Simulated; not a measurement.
Question: Band gap from PBEsol minus that from r²SCAN (eV), each on its own relaxed cell (plane waves, PAW; no spin–orbit coupling, no Hubbard U), over 20 phases of the class «phosphides, arsenides and antimonides»: what sign and size do you expect?

Answer: Mean -0.32 eV, median -0.34 eV, mean absolute 0.32 eV; eight in ten lie between -0.51 and -0.10 eV, and 0 % are above zero.

Some cases that may be named, with their rank among the 20 from the lowest: GaAs, P6_3mc (Ga on 2b, As on 2b, Ga on 2a, As on 2a) -0.54 eV (rank 2); Ga2AsP, R3m (Ga on 3a, Ga on 3a, P on 3a, As on 3a) -0.51 eV (rank 3); GaSb, P6_3mc (Ga on 2b, Sb on 2b, Ga on 2a, Sb on 2a) -0.42 eV (rank 8); B6As, R-3m (B on 18h, B on 18h, As on 6c) -0.26 eV (rank 14); InAs, zinc blende -0.08 eV (rank 19); LaAs, rock salt -0.08 eV (rank 20). A closed gap counts as zero, so where PBEsol gives a metal, as is expected for InAs and LaAs, the difference is only the size of r²SCAN's gap and doesn't show that the two functionals' bands agree.

The phases are those computed here (of each formula those with measured values and the lowest at some level), not a balanced benchmark, and neither functional is the truth. Pairs that end in unlike spin orders or unlike minima (c/a over 6 % apart, 30 % for weakly bound crystals), magnets with 4f shells, solids of gases and phases set aside for tests are left out.

Built on a structure type that need not be the filed one of that space group: GaAs, P6_3mc (Ga on 2b, As on 2b, Ga on 2a, As on 2a); GaSb, P6_3mc (Ga on 2b, Sb on 2b, Ga on 2a, Sb on 2a). Not the usual ambient phase: GaAs, P6_3mc (Ga on 2b, As on 2b, Ga on 2a, As on 2a); GaSb, P6_3mc (Ga on 2b, Sb on 2b, Ga on 2a, Sb on 2a). Standing as an ambient phase not checked: Ga2AsP, R3m (Ga on 3a, Ga on 3a, P on 3a, As on 3a); B6As, R-3m (B on 18h, B on 18h, As on 6c); LaAs, rock salt. Perhaps ordered models of mixed-site phases: Ga2AsP, R3m (Ga on 3a, Ga on 3a, P on 3a, As on 3a). All cells were relaxed under the symmetry of their starts (and spin orders); stability against distortions was not tested throughout. Scalar-relativistic: spin–orbit coupling is off unless named, which matters more the heavier the elements.

Potentials: the later of the program's two PAW sets.

The program is a plane-wave DFT code.
